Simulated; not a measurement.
**Computed properties of Ge**

Ge:
```xyz
2
Lattice="2.9634 0.0000 0.0000 -1.4817 2.5664 0.0000 0.0000 0.0000 5.0750" Properties=species:S:1:pos:R:3 pbc="T T T"
Ge     0.0000     1.7109     1.2687
Ge     1.4817     0.8555     3.8062
```

Space group P6_3/mmc (No. 194), hcp (Mg type); conventional cell a = 2.9634 Å, b = 2.9634 Å, c = 5.0750 Å, α = 90.00°, β = 90.00°, γ = 120.00°.

Method: PBE in a plane-wave PAW code. The cell and atoms are relaxed at this level. Other levels are named where they apply.

### Cell and energy

```yaml
volume_per_atom: 19.30 Å³
density: 6.25 g/cm³
```

### Electronic structure

```yaml
electronic_character: metallic (no gap)
Density of states at the Fermi level: 0.44 states/eV per atom (mean over ±0.08 eV)
```

### Mechanics

```yaml
Bulk modulus (Birch–Murnaghan fit): 638 kbar
Pressure derivative B′: 5.0
```

A made-up cell: these elements were put on the sites of a structure type; the Crystallography Open Database copy checked does not list it. It is not the phase usual at ambient conditions (space group No. 227). The cell was relaxed with PBE under the symmetry of its start; whether a distortion lowers the energy is not shown. Scalar-relativistic: spin–orbit coupling is off unless named, which matters more the heavier the elements.

Potentials: the later of the program's two PAW sets.
